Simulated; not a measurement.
MgCo₄Ge₆:
```
MgCo4Ge6
1.0
   -3.05103     3.05103     4.29819
    3.05103    -3.05103     4.29819
    3.05103     3.05103    -4.29819
Mg Co Ge
1 4 6
Direct
  0.00000   0.00000   0.00000
  0.39778   0.39778   0.63825
  0.60222   0.24048   0.00000
  0.75952   0.75952   0.36175
  0.24048   0.60222   0.00000
  0.46017   0.46017   0.33164
  0.53983   0.87147   0.00000
  0.12853   0.12853   0.66836
  0.87147   0.53983   0.00000
  0.50000   0.00000   0.50000
  0.00000   0.50000   0.50000
```

This is the r²SCAN-relaxed structure.

Q: All from r²SCAN in a plane-wave PAW code, unless another level is named. Predict the electronic character.

A: metallic (no gap).

Q: What about the density of states at the Fermi level?

A: 0.25 states/eV per atom (mean over ±0.08 eV).

Q: What about the formation energy from the elements (no fitted shifts)?

A: -12 kJ/mol of atoms.

Space group I-42m. The first step of the workflow began from a Materials Project structure, measured or hypothetical; the Crystallography Open Database copy checked does not list it. Its standing as an ambient phase is unchecked. The cell was relaxed with r²SCAN under the symmetry of its start; its stability against distortions is not shown here. No spin polarisation was allowed. The references are the lowest solids computed at this level, not always the standard phases. Spin–orbit coupling is left out wherever it is not named.

Potentials: the earlier of the program's two PAW sets.
